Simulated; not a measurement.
The end point of a relaxation of Ru. Space group P6₃/mmc (No. 194), hcp (Mg type). Method: PBEsol (plane waves to 420 eV, PAW, scalar-relativistic).

```cif
data_Ru2
_chemical_formula_sum 'Ru2'
_space_group_name_H-M_alt 'P63/mmc'
_space_group_IT_number 194
_space_group_name_Hall '-P 6c 2c'
_cell_length_a 2.69188
_cell_length_b 2.69188
_cell_length_c 4.24566
_cell_angle_alpha 90.000
_cell_angle_beta 90.000
_cell_angle_gamma 120.000
loop_
_atom_site_label
_atom_site_type_symbol
_atom_site_symmetry_multiplicity
_atom_site_Wyckoff_symbol
_atom_site_fract_x
_atom_site_fract_y
_atom_site_fract_z
_atom_site_occupancy
Ru1 Ru 2 c 0.33333 0.66667 0.25000 1
```

```json
{
 "volume_per_atom": "13.32 Å³",
 "density": "12.60 g/cm³",
 "band_gap": "zero (metallic)",
 "Density of states at the Fermi level": "about 0.80 states/eV/atom (0.05 eV Fermi–Dirac broadening, 20×20×11 k-mesh)",
 "shortest_distances": "Ru–Ru 2.63 Å",
 "k-mesh": "20×20×11"
}
```

No spin polarisation in the result.

The run could not lose the symmetry of its start.

It was reached from a disturbed copy of a Im-3m (No. 229) cell (bcc (W type)), against which it lies -0.66 eV/atom.
